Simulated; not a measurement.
Run record: YbIn$_{2}$Ni

We look at YbIn$_{2}$Ni: a measured crystal structure (space group Cmcm), with 8 atoms per cell. Source: COD entry 1537001, which need not be the ambient phase.

Method: DFT, PBE+U, PAW, plane waves, scalar-relativistic.

The input:

```yaml
crystal:
  lattice:
    - [2.15335, -5.165, 0.0]
    - [2.15335, 5.165, 0.0]
    - [0.0, 0.0, 7.581]
  atoms:
    - { symbol: Ni, position: [0.21878, 0.78122, 0.75], spin: 2.0 }
    - { symbol: Ni, position: [0.78122, 0.21878, 0.25], spin: -2.0 }
    - { symbol: Yb, position: [0.93779, 0.06221, 0.75], spin: -1.0 }
    - { symbol: Yb, position: [0.06221, 0.93779, 0.25], spin: 1.0 }
    - { symbol: In, position: [0.64803, 0.35197, 0.55237] }
    - { symbol: In, position: [0.35197, 0.64803, 0.05237] }
    - { symbol: In, position: [0.35197, 0.64803, 0.44763] }
    - { symbol: In, position: [0.64803, 0.35197, 0.94763] }
magnetization:
  spin_polarized: true
hamiltonian:
  xc: pbe
  pseudopotentials: { kind: paw }
  hubbard:
    sites:
      - { species: Ni, l: d, u_eff: 6.2 }
      - { species: Yb, l: f, u_eff: 6.2 }
basis:
  ecutwfc: 420
kpoints:
  mp_grid: { grid: [5, 5, 3] }
scf:
  occupations: { method: gaussian, width: 0.05 }
  lower_state_search: "off"
output:
  forces: true
  stress: true
```

Command:
```sh
dft run input.yaml --threads 2 --pin off --max-ram 5120MiB --backend cpu --events-out ev --progress --plain --runs-dir out
```

Output (shortened):

```
Ni: projections on atomic orbitals take those of the free atom [Ne] 3s2 3p6 3d8 4s2, of charge +0.00 (hamiltonian.pseudopotentials.projection_atoms); the dataset's partial waves leave at most 1.6e-6 of an orbital's norm unspanned inside its sphere
Yb: projections on atomic orbitals take those of the free atom [Kr 4d10] 4f14 5s2 5p6 5d0 6s2, of charge +0.00 (hamiltonian.pseudopotentials.projection_atoms); the dataset's partial waves leave at most 1.5e-4 of an orbital's norm unspanned inside its sphere
In: projections on atomic orbitals take those of the free atom [Kr] 4d10 5s2 5p1, of charge +0.00 (hamiltonian.pseudopotentials.projection_atoms); the dataset's partial waves leave at most 3.8e-6 of an orbital's norm unspanned inside its sphere
Pseudopotentials: kind: paw
Pseudopotential: Ni, paw, valence charge 18, recommended cutoff 420 eV (normal), Ni.paw
Pseudopotential: Yb, paw, valence charge 24, recommended cutoff 420 eV (normal), Yb.paw
Pseudopotential: In, paw, valence charge 13, recommended cutoff 420 eV (normal), In.paw
Functional definition: PBE
Crystal: 8 atoms, lattice volume = 168.633 Å³
Basis set: ecut = 420 eV, 3311 PW (Γ), exchange–correlation on 80×80×108 points (8 copies of the dense FFT grid, shifted against one another)
Bands: 86, of which v1, the nominal top of the filled ones, is band 68 counted from 1 (67 counted from 0)
Symmetry: 4 space group operations
Space group: Amm2 (ITA 38), of the structure as read, at distance tolerance 5.5e-5 Å
Magnetic group: BNS 63.460 (UNI 558), of the structure as read, at distance tolerance 5.5e-5 Å
k-points: 18 of 75 (time reversal used)
Non-local potential: Ni, projectors of the file, l = 0: 3, l = 1: 2, l = 2: 3, l = 3: 1
Non-local potential: Yb, projectors of the file, l = 0: 3, l = 1: 2, l = 2: 2, l = 3: 3
Non-local potential: In, projectors of the file, l = 0: 2, l = 1: 2, l = 2: 2, l = 3: 2
Initial density: superposition of atomic densities (chi_scale 0.1, normalization cell)
Starting moments: Σ|m| = 6 μB on 4 of 8 sites
Starting magnetic order: antiferromagnet; an inversion exchanges its spin sublattices: spin-degenerate at every k-point
Initial wavefunctions: pseudopotential atomic-orbital guess
Functional: x = pbe(κ = 0.804, μ = 0.2195149727645171), c = pbe(β = 0.06672455060314922)
SCF iter   1: F=—  HF=-61660.387798 eV  |F-HF|=—  |Δ(HF+E_count)|=         —  Δρ=1.19e-1 (↑1.19e-1 ↓1.19e-1)  dr2=3.94e1  dr2_m=1.30e1  M=-0.000 μB ∫|m|=0.747 μB  β_m=0.30  ethr=3.10e-3  ⟨swp⟩=5.2  Hψ=13423  notcnv=0  defer=103
preconditioner: auto → Kerker (q_TF=auto, 2.632 Å⁻¹)  [metal: Δε(μ)=0.045 eV  Ē_g=13.167 eV  σ=0.050 eV  W_gap=0.46  n_scr=54 (ndim 8)  ℏωp=30.8 eV  f_vac=0.000  D(μ)=5.16/eV (n_scr^D=38)]
spin=Collinear: Kerker preconditioning applied to the charge; magnetization (m = ρ↑ − ρ↓) channel mixes plain (no charge-response kernel on spin).
SCF iter   2: F=—  HF=-61657.923210 eV  |F-HF|=—  |Δ(HF+E_count)|=    2.46e0  Δρ=5.63e-2 (↑5.63e-2 ↓5.63e-2)  dr2=4.95e0  dr2_m=4.47e0  M=-0.000 μB ∫|m|=1.291 μB  β_m=0.30  ethr=3.10e-3  ⟨swp⟩=3.6  Hψ=6758  notcnv=0  defer=422
preconditioner: auto → Resta (q_TF=auto, 2.632 Å⁻¹)  ε∞=6.8  [insulator: Δε(μ)=0.055 eV  Ē_g=12.826 eV  σ=0.050 eV  W_gap=0.53  n_scr=54 (ndim 8)  ℏωp=30.8 eV  f_vac=0.000  D(μ)=3.39/eV (n_scr^D=22)  ε∞_Penn≈6.8]
spin=Collinear: Resta preconditioning applied to the charge; magnetization (m = ρ↑ − ρ↓) channel mixes plain (no charge-response kernel on spin).
SCF iter   3: F=—  HF=-61657.738056 eV  |F-HF|=—  |Δ(HF+E_count)|=   1.85e-1  Δρ=4.54e-2 (↑4.54e-2 ↓4.54e-2)  dr2=3.53e0  dr2_m=2.85e0  M=-0.000 μB ∫|m|=1.060 μB  β_m=0.30  ethr=3.10e-3  ⟨swp⟩=2.1  Hψ=3786  notcnv=0  defer=422
SCF iter   4: F=—  HF=-61657.734844 eV  |F-HF|=—  |Δ(HF+E_count)|=   3.21e-3  Δρ=4.18e-2 (↑4.17e-2 ↓4.18e-2)  dr2=7.75e0  dr2_m=4.91e-1  M=0.001 μB ∫|m|=1.739 μB  β_m=0.30  ethr=2.60e-3  ⟨swp⟩=3.3  Hψ=5321  notcnv=0  defer=410
SCF iter   5: F=—  HF=-61657.582479 eV  |F-HF|=—  |Δ(HF+E_count)|=   1.52e-1  Δρ=3.24e-2 (↑3.24e-2 ↓3.24e-2)  dr2=1.43e0  dr2_m=1.27e0  M=-0.000 μB ∫|m|=0.940 μB  β_m=0.30  ethr=2.60e-3  ⟨swp⟩=2.9  Hψ=5790  notcnv=0  defer=424
SCF iter   6: F=—  HF=-61657.622746 eV  |F-HF|=—  |Δ(HF+E_count)|=   4.03e-2  Δρ=2.17e-2 (↑2.17e-2 ↓2.17e-2)  dr2=1.87e-1  dr2_m=6.88e-1  M=-0.000 μB ∫|m|=0.901 μB  β_m=0.30  ethr=1.05e-3  ⟨swp⟩=2.2  Hψ=4736  notcnv=0  defer=432
SCF iter   7: F=—  HF=-61657.717050 eV  |F-HF|=—  |Δ(HF+E_count)|=   9.43e-2  Δρ=1.60e-2 (↑1.60e-2 ↓1.60e-2)  dr2=1.77e-1  dr2_m=3.48e-1  M=-0.000 μB ∫|m|=0.895 μB  β_m=0.30  ethr=1.37e-4  ⟨swp⟩=3.0  Hψ=4891  notcnv=0  defer=432
SCF iter   8: F=—  HF=-61657.752735 eV  |F-HF|=—  |Δ(HF+E_count)|=   3.57e-2  Δρ=1.35e-2 (↑1.35e-2 ↓1.35e-2)  dr2=1.50e-2  dr2_m=2.79e-1  M=-0.000 μB ∫|m|=0.765 μB  β_m=0.30  ethr=1.30e-4  ⟨swp⟩=2.0  Hψ=3780  notcnv=0  defer=432
SCF iter   9: F=—  HF=-61657.789411 eV  |F-HF|=—  |Δ(HF+E_count)|=   3.67e-2  Δρ=1.18e-2 (↑1.17e-2 ↓1.18e-2)  dr2=2.92e-3  dr2_m=2.12e-1  M=-0.000 μB ∫|m|=0.659 μB  β_m=0.30  ethr=1.10e-5  ⟨swp⟩=2.0  Hψ=4698  notcnv=0  defer=432
Mixer restart at iter 9: flushing history
spin-set hold released at iteration 9 (site moments contracting): the magnetisation degrees of freedom join the quasi-Newton model from the next iteration; the mixer history was flushed
SCF iter  10: F=—  HF=-61657.817462 eV  |F-HF|=—  |Δ(HF+E_count)|=   2.81e-2  Δρ=9.98e-3 (↑9.98e-3 ↓9.92e-3)  dr2=2.52e-3  dr2_m=1.52e-1  M=0.000 μB ∫|m|=0.578 μB  β_m=0.43  ethr=2.15e-6  ⟨swp⟩=2.0  Hψ=4728  notcnv=0  defer=432
SCF iter  11: F=—  HF=-61657.880674 eV  |F-HF|=—  |Δ(HF+E_count)|=   6.32e-2  Δρ=4.97e-3 (↑3.69e-3 ↓4.97e-3)  dr2=1.83e-2  dr2_m=2.38e-2  M=-0.001 μB ∫|m|=0.292 μB  β_m=0.48  ethr=1.85e-6  ⟨swp⟩=3.0  Hψ=6820  notcnv=0  defer=432
SCF iter  12: F=—  HF=-61657.881596 eV  |F-HF|=—  |Δ(HF+E_count)|=   9.22e-4  Δρ=1.50e-3 (↑1.50e-3 ↓1.04e-3)  dr2=1.66e-3  dr2_m=2.07e-3  M=0.000 μB ∫|m|=0.125 μB  β_m=0.71  ethr=1.85e-6  ⟨swp⟩=3.0  Hψ=6626  notcnv=0  defer=432
SCF iter  13: F=—  HF=-61657.884708 eV  |F-HF|=—  |Δ(HF+E_count)|=   3.11e-3  Δρ=1.73e-3 (↑1.01e-3 ↓1.73e-3)  dr2=9.26e-3  dr2_m=4.10e-4  M=-0.001 μB ∫|m|=0.076 μB  β_m=0.65  ethr=1.22e-6  ⟨swp⟩=2.1  Hψ=5406  notcnv=0  defer=432
SCF iter  14: F=—  HF=-61657.884894 eV  |F-HF|=—  |Δ(HF+E_count)|=   1.86e-4  Δρ=1.46e-3 (↑1.46e-3 ↓1.07e-3)  dr2=7.98e-3  dr2_m=1.78e-4  M=0.000 μB ∫|m|=0.058 μB  β_m=0.55  ethr=1.22e-6  ⟨swp⟩=2.9  Hψ=5648  notcnv=0  defer=432
SCF iter  15: F=—  HF=-61657.884518 eV  |F-HF|=—  |Δ(HF+E_count)|=   3.76e-4  Δρ=6.36e-4 (↑6.36e-4 ↓4.05e-4)  dr2=1.28e-3  dr2_m=5.57e-5  M=0.000 μB ∫|m|=0.036 μB  β_m=0.66  ethr=1.22e-6  ⟨swp⟩=2.0  Hψ=4442  notcnv=0  defer=432
SCF iter  16: F=—  HF=-61657.884502 eV  |F-HF|=—  |Δ(HF+E_count)|=   1.59e-5  Δρ=1.36e-4 (↑1.36e-4 ↓6.69e-5)  dr2=3.65e-5  dr2_m=7.19e-6  M=-0.000 μB ∫|m|=0.016 μB  β_m=0.83  ethr=9.45e-7  ⟨swp⟩=2.0  Hψ=4119  notcnv=0  defer=432
SCF iter  17: F=—  HF=-61657.884734 eV  |F-HF|=—  |Δ(HF+E_count)|=   2.32e-4  Δρ=1.85e-4 (↑1.73e-4 ↓1.85e-4)  dr2=1.56e-4  dr2_m=1.28e-6  M=-0.000 μB ∫|m|=0.007 μB  β_m=0.83  ethr=2.68e-8  ⟨swp⟩=2.5  Hψ=5171  notcnv=0  defer=432
SCF iter  18: F=—  HF=-61657.884720 eV  |F-HF|=—  |Δ(HF+E_count)|=   1.34e-5  Δρ=4.56e-5 (↑4.39e-5 ↓4.56e-5)  dr2=9.89e-6  dr2_m=2.11e-7  M=-0.000 μB ∫|m|=0.003 μB  β_m=0.92  ethr=2.68e-8  ⟨swp⟩=2.0  Hψ=5086  notcnv=0  defer=432
SCF iter  19: F=—  HF=-61657.884721 eV  |F-HF|=—  |Δ(HF+E_count)|=   6.80e-7  Δρ=2.28e-5 (↑2.17e-5 ↓2.28e-5)  dr2=2.50e-6  dr2_m=2.47e-8  M=-0.000 μB ∫|m|=0.001 μB  β_m=0.64  ethr=7.28e-9  ⟨swp⟩=2.0  Hψ=4331  notcnv=0  defer=432
SCF iter  20: F=—  HF=-61657.884721 eV  |F-HF|=—  |Δ(HF+E_count)|=   5.65e-7  Δρ=9.16e-6 (↑8.23e-6 ↓9.16e-6)  dr2=3.61e-7  dr2_m=1.32e-8  M=-0.000 μB ∫|m|=0.001 μB  β_m=0.67  ethr=1.84e-9  ⟨swp⟩=2.0  Hψ=5005  notcnv=0  defer=432
iter 21 did not close the SCF: its close was put off for a magnetic moment that had not settled (scf_convergence_deferred on its scf_iter line)
SCF iter  21: F=-61657.884721 eV  HF=-61657.884721 eV  |F-HF|=2.11e-10  |Δ(HF+E_count)|=   1.13e-8  Δρ=1.44e-6 (↑1.44e-6 ↓1.12e-6)  dr2=3.59e-9  dr2_m=1.63e-9  M=-0.000 μB ∫|m|=0.000 μB  β_m=0.79  ethr=7.35e-11  ⟨swp⟩=4.0  Hψ=12721  notcnv=0
iter 22 did not close the SCF: its close was put off for a magnetic moment that had not settled (scf_convergence_deferred on its scf_iter line)
SCF iter  22: F=-61657.884721 eV  HF=-61657.884721 eV  |F-HF|=2.47e-9  |Δ(HF+E_count)|=   5.33e-9  Δρ=5.71e-7 (↑5.71e-7 ↓5.67e-7)  dr2=1.01e-9  dr2_m=2.46e-10  M=-0.000 μB ∫|m|=0.000 μB  β_m=0.87  ethr=2.64e-12  ⟨swp⟩=2.1  Hψ=10516  notcnv=0
SCF iter  23: F=-61657.884721 eV  HF=-61657.884721 eV  |F-HF|=3.20e-8  |Δ(HF+E_count)|=   5.06e-9  Δρ=2.04e-6 (↑2.04e-6 ↓2.02e-6)  dr2=2.11e-8  dr2_m=5.65e-11  M=-0.000 μB ∫|m|=0.000 μB  ethr=1.00e-12  ⟨swp⟩=2.0  Hψ=11581  notcnv=0
WARN: the starting moments were not kept: the SCF closed with an absolute magnetisation of 3.1e-5 μB, where they sum to 6 μB in size (4 sites). That is at most 0.1 of that sum. Measured as dr2_m measures the in/out step, that magnetisation stands 4.8e-11 eV from none, at or under the dr2_threshold of 1.0e-7 eV: it is no larger than a step whose dr2_m would equal this threshold. The system may hold no moment; this SCF shows only that its start led to no more than that. [...]
the last iteration of the SCF fills more bands at one k-point than at another: 66 at σ=↑ k=13 and 70 at σ=↑ k=6; 66 at σ=↓ k=13 and 70 at σ=↓ k=6 (a band counts as filled where it holds over half of its capacity, the bands of one level by their mean; [...]
SCF 1 converged in 23 iterations: F = -61657.884721 eV  dr2 = 2.11e-8
  greatest PAW one-centre occupation: 1.002 electrons in one spin orbital (limit 2), on the Ni atom at site 1 (counted from 0), in its partial waves of l = 1
SCF converged after 23 iterations
Magnetization: -0.0000 μB (68.0000 up, 68.0000 down)
Absolute magnetization: 0.0000 μB (∫|ρ↑−ρ↓|, with the PAW one-centre terms)
Spin contamination: 0.0000 ħ² per cell (⟨S²⟩ above its minimum at these occupations)
Per-site moments (μB) at R_I (Å): [(-2.7771e-6, 1.1028), (-3.3185e-7, 1.1028), (-5.0013e-7, 1.1973), (5.9550e-7, 1.1973), (-2.0995e-7, 1.1028), (2.4289e-7, 1.1028), (2.4289e-7, 1.1028), (-2.0995e-7, 1.1028)]
Free energy (F): -61657.884721 eV
Harris-Foulkes:  -61657.884721 eV  (|F-HF|=3.20e-8)
Internal energy: -61657.877396 eV  (E = F + TS)
E sigma→0 (E₀):  -61657.881058 eV
Entropy (-TS):   -0.007324 eV (-0.916 meV/atom)
Fermi energy:    13.253754 eV
--- Per-component energies (eV) ---
  E_band       = -545.976579
  E_kinetic    = 2262.413875
  E_local      = -24536.056062  (includes V_loc(G=0)·N_el)
  E_nonlocal   = 3890.380937
  E_hartree    = 10548.119911
  E_xc         = -1358.563546
  E_vxc        = -1024.386193  (∫ρ·V_xc dr)
  E_hubbard    = 5.017181  (on-site DFT+U / exact-exchange correction)
  E_vhub       = -133.291226  (the Hubbard potential's part of the band-sum identity)
  E_paw        = -34626.532062  (= ΣΔE_a)
  E_vpaw       = -2101.296112  (= ΣTr[D̂ρ^β])
  E_aug_tail   = 0.001117  (compensation charges beyond the density's cutoff)
  E_ewald      = -17842.658747
  E_smearing   = -0.007324  (= −TS)
  E_closure    = 0.000000  (closes the sum)
  Σ components = -61657.884721   (vs F -61657.884721, Δ=0.00e0)
--- Forces (eV/Å), atoms counted from 1 ---
  atom   1  Ni    -0.00000000    -0.03491153     0.00000000
  atom   2  Ni     0.00000000     0.03491111     0.00000000
  atom   3  Yb    -0.00000000    -0.05948579     0.00000000
  atom   4  Yb     0.00000000     0.05948325     0.00000000
  atom   5  In     0.00000000     0.03343345     0.03200770
  atom   6  In    -0.00000000    -0.03343159     0.03199716
  atom   7  In     0.00000000    -0.03343159    -0.03199716
  atom   8  In     0.00000000     0.03343345    -0.03200770
  max |Σ_I F_I| component: 7.53e-7 eV/Å
--- Stress (GPa, compression-positive) ---
        1.882098       0.000000       0.000000
        0.000000       2.202773       0.000000
        0.000000       0.000000       2.889120
  P = ⅓ Tr σ = 2.3247 GPa (23.247 kbar)
```

The log names the space group Amm2, not the crystal's Cmcm, as the starting moments make like atoms unequal.

A static U favours moments and orbital order; the result depends on U and need not be the measured state. The U is a test value, not one fitted to this metal, and a U on a metal's d shells tends to overstate moments. The program warns that the starting moments weren't kept.

The run took 79 s on 2 threads of Arm Neoverse V1 (shared host), peak memory 0.86 GiB.
